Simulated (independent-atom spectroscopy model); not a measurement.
**Electron backscattering and penetration of TiBr₄**

Material: TiBr₄, density 3.255 g/cm³ (from a DFT-relaxed cell). Monte Carlo simulation with 6000 electron tracks, free-atom Dirac elastic cross sections and the Joy-Luo stopping power; no straggling, secondaries or channelling.

Beam tilt 0° from the normal.

```
beam (keV)  backscatter coefficient  mean exit energy / beam energy  depth holding 99 % of tracks (nm)  median deposition depth (nm)  radius holding 90 % of exits (nm)
         2                     0.33                            0.69                                 83                            25                                 39
        15                     0.33                            0.70                               1800                           550                                990
        30                     0.33                            0.69                               5600                          1800                               3300
```

Run: 1.1 s of CPU time on 1 thread of Intel(R) Xeon(R) Processor @ 2.60GHz (shared host), peak memory 0.87 GiB.
